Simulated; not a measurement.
Input:

Input:
```yaml
crystal:
  lattice:
    - [4.022008713, 0.0, 0.0]
    - [0.0, 4.022008713, 0.0]
    - [0.0, 0.0, 4.022008713]
  atoms:
    - { symbol: Zr, position: [0.0, 0.0, 0.0] }
    - { symbol: Pt, position: [0.0, 0.5, 0.5] }
    - { symbol: Pt, position: [0.5, 0.0, 0.5] }
    - { symbol: Pt, position: [0.5, 0.5, 0.0] }
kpoints:
  mp_grid: { grid: [10, 10, 10] }
  band_path:
    path:
      - [[0.0, 0.0, 0.0], [0.0, 0.5, 0.0], [0.5, 0.5, 0.0], [0.0, 0.0, 0.0], [0.5, 0.5, 0.5], [0.0, 0.5, 0.0]]  # Γ-X-M-Γ-R-X
      - [[0.5, 0.5, 0.5], [0.5, 0.5, 0.0]]  # R-M
    npoints: 18
hamiltonian:
  xc: r2scan
  pseudopotentials: { kind: paw }
scf:
  n_extra_bands: 8
  convergence: { dr2_threshold: 0.0000000001 }
  occupations: { method: gaussian, width: 0.1 }
checkpoint: { write: metal.run }
output:
  forces: true
  stress: true
  eigenvalues: true
  cutoff_correction: 700 eV
  dos:
    e_range: [-15.0, 12.0]
    de: 0.05
    nscf_kmesh: { grid: [16, 16, 16] }
    projected: { site_lists: { cell: [Pt, Zr] } }
```

Output (shortened):

```
Pseudopotential: Zr, paw, valence charge 12
Pseudopotential: Pt, paw, valence charge 18
Functional definition: r2SCAN
Crystal: 4 atoms, lattice volume = 65.062 Å³
Basis set: ecut = 500 eV, 1647 PW (Γ), exchange–correlation on 120×120×120 points (64 copies of the dense FFT grid, shifted against one another)
Bands: 41, of which v1, the nominal top of the filled ones, is band 33 counted from 1 (32 counted from 0)
Symmetry: 48 space group operations
Space group: Pm-3m (ITA 221), of the structure as read, at distance tolerance 4.0e-5 Å
k-points: 56 of 1000
SCF iter   1: F=—  HF=-41809.884466 eV  |F-HF|=—  |Δ(HF+E_count)|=         —  Δρ=2.31e-2  dr2=6.34e-1  dr2_τ=6.88e-2  ethr=1.77e-3  ⟨swp⟩=5.7  Hψ=8140  notcnv=0
preconditioner: auto → Resta (q_TF=auto, 2.735 Å⁻¹)
SCF iter   2: F=—  HF=-41809.813235 eV  |F-HF|=—  |Δ(HF+E_count)|=   7.12e-2  Δρ=5.33e-3  dr2=1.12e-2  dr2_τ=2.49e-2  ethr=9.61e-4  ⟨swp⟩=2.1  Hψ=3218  notcnv=0  defer=102
SCF iter   3: F=—  HF=-41809.820647 eV  |F-HF|=—  |Δ(HF+E_count)|=   7.41e-3  Δρ=2.94e-3  dr2=3.65e-3  dr2_τ=1.78e-4  ethr=1.69e-5  ⟨swp⟩=2.0  Hψ=3185  notcnv=0  defer=102
SCF iter   4: F=—  HF=-41809.821663 eV  |F-HF|=—  |Δ(HF+E_count)|=   1.02e-3  Δρ=5.77e-4  dr2=2.72e-4  dr2_τ=2.69e-5  ethr=5.53e-6  ⟨swp⟩=2.2  Hψ=3385  notcnv=0  defer=102
SCF iter   5: F=—  HF=-41809.821689 eV  |F-HF|=—  |Δ(HF+E_count)|=   2.56e-5  Δρ=2.23e-4  dr2=6.00e-5  dr2_τ=4.45e-6  ethr=4.12e-7  ⟨swp⟩=2.1  Hψ=3313  notcnv=0  defer=102
SCF iter   6: F=—  HF=-41809.821678 eV  |F-HF|=—  |Δ(HF+E_count)|=   1.10e-5  Δρ=4.25e-5  dr2=1.30e-6  dr2_τ=1.02e-7  ethr=9.09e-8  ⟨swp⟩=2.1  Hψ=2970  notcnv=0  defer=102
SCF iter   7: F=—  HF=-41809.821687 eV  |F-HF|=—  |Δ(HF+E_count)|=   9.71e-6  Δρ=9.65e-6  dr2=8.69e-8  dr2_τ=9.70e-9  ethr=1.96e-9  ⟨swp⟩=2.0  Hψ=3132  notcnv=0  defer=102
SCF iter   8: F=—  HF=-41809.821687 eV  |F-HF|=—  |Δ(HF+E_count)|=   4.53e-8  Δρ=2.64e-6  dr2=5.64e-9  dr2_τ=6.49e-10  ethr=1.32e-10  ⟨swp⟩=2.0  Hψ=3102  notcnv=0  defer=102
SCF iter  10: F=-41809.821687 eV  HF=-41809.821687 eV  |F-HF|=7.28e-12  |Δ(HF+E_count)|=  1.67e-10  Δρ=6.55e-8  dr2=2.24e-12  dr2_τ=2.07e-13  ethr=1.00e-12  ⟨swp⟩=8.9  Hψ=9078  notcnv=0
SCF 1 converged in 10 iterations: F = -41809.821687 eV  dr2 = 2.24e-12
NSCF: frozen V_eff on 110 k-points
NSCF: frozen V_eff on 165 k-points
SCF converged after 10 iterations
Free energy (F): -41809.821687 eV
Harris-Foulkes:  -41809.821687 eV  (|F-HF|=7.28e-12)
Internal energy: -41809.819213 eV  (E = F + TS)
E sigma→0 (E₀):  -41809.820450 eV
Entropy (-TS):   -0.002474 eV (-0.619 meV/atom)
Estimated correction to a cutoff of 700 eV: -0.009175 eV
Fermi energy:    22.181217 eV
--- Per-component energies (eV) ---
  E_band       = -572.923376
  E_kinetic    = 2249.943237
  E_local      = -5368.289847  (includes V_loc(G=0)·N_el)
  E_nonlocal   = 680.594364
  E_hartree    = 1995.349267
  E_xc         = -910.023189
  E_vxc        = -1230.283157  (∫ρ·V_xc dr)
  E_paw        = -31409.706754  (= ΣΔE_a)
  E_vpaw       = -973.613479  (= ΣTr[D̂ρ^β])
  E_aug_tail   = 0.000465  (compensation charges beyond the density's cutoff)
  E_vtau       = 78.026556  (kinetic-family band-sum trace: ∫τ·v_τ [+ j·A + Jᵃ·Aᵃ] dr)
  E_ewald      = -9046.827531
  E_core_change = -0.859225  (= ΣΔE_core)
  E_smearing   = -0.002474  (= −TS)
  E_closure    = 0.000000  (closes the sum)
  Σ components = -41809.821687   (vs F -41809.821687, Δ=0.00e0)
  [band-id]    e_kinetic+e_local+e_nonlocal+2·e_hartree+e_vxc+e_vpaw+e_augmentation_tail+e_vtau = -572.923327   (vs E_band -572.923376, Δ=4.84e-5)
--- Forces (eV/Å), atoms counted from 1 ---
  atom   1  Zr     0.00000000     0.00000000     0.00000000
  atom   2  Pt     0.00000000     0.00000000     0.00000000
  atom   3  Pt     0.00000000     0.00000000     0.00000000
  atom   4  Pt     0.00000000     0.00000000     0.00000000
  max |Σ_I F_I| component: 0.0 eV/Å
--- Stress (GPa, compression-positive) ---
       -0.000072       0.000000       0.000000
        0.000000      -0.000072       0.000000
        0.000000       0.000000      -0.000072
  P = ⅓ Tr σ = -0.0001 GPa (-0.001 kbar)
--- Band table (eV; the first three rows and the last of 56) ---
  k-point 0: bands = ["-79.2396", "-79.2131", "-79.2131", "-32.9854", "-32.9854", "-32.9854", "-32.8558", "-32.8558", "-32.8558", "-32.7009", "-32.7009", "-32.7009", "-29.8145", "-7.1218", "-7.1218", "-7.1218", "11.7694", "14.4740", "14.4740", "14.8194", …
  k-point 1: bands = ["-79.2390", "-79.2136", "-79.2131", "-32.9818", "-32.9818", "-32.9803", "-32.8568", "-32.8568", "-32.8561", "-32.7076", "-32.7036", "-32.7036", "-29.8129", "-7.1314", "-7.1232", "-7.1232", "11.9080", "14.5458", "14.5832", "14.8985", …
  k-point 2: bands = ["-79.2373", "-79.2153", "-79.2131", "-32.9716", "-32.9716", "-32.9658", "-32.8600", "-32.8600", "-32.8568", "-32.7261", "-32.7108", "-32.7108", "-29.8087", "-7.1565", "-7.1270", "-7.1270", "12.3118", "14.7326", "14.8985", "15.1235", …
  k-point 55: bands = ["-79.2218", "-79.2218", "-79.2218", "-33.0123", "-32.9930", "-32.9930", "-32.9930", "-32.7636", "-32.7636", "-32.7636", "-32.6818", "-32.6818", "-29.8072", "-7.1645", "-7.1645", "-7.1645", "14.2429", "14.2429", "14.2429", "15.0412", …
```

Cost: very roughly 80 core-seconds on shared cores.

The workflow started from an entry of the Crystallography Open Database (COD). Whether it is the stable phase at ambient conditions was not checked. The r²SCAN relaxation kept the symmetry of its start; its stability against distortions is not shown here. No spin polarisation was allowed. Spin–orbit coupling is left out wherever it is not named.

Potentials: the later of the program's two PAW sets.

The program is a plane-wave DFT code.
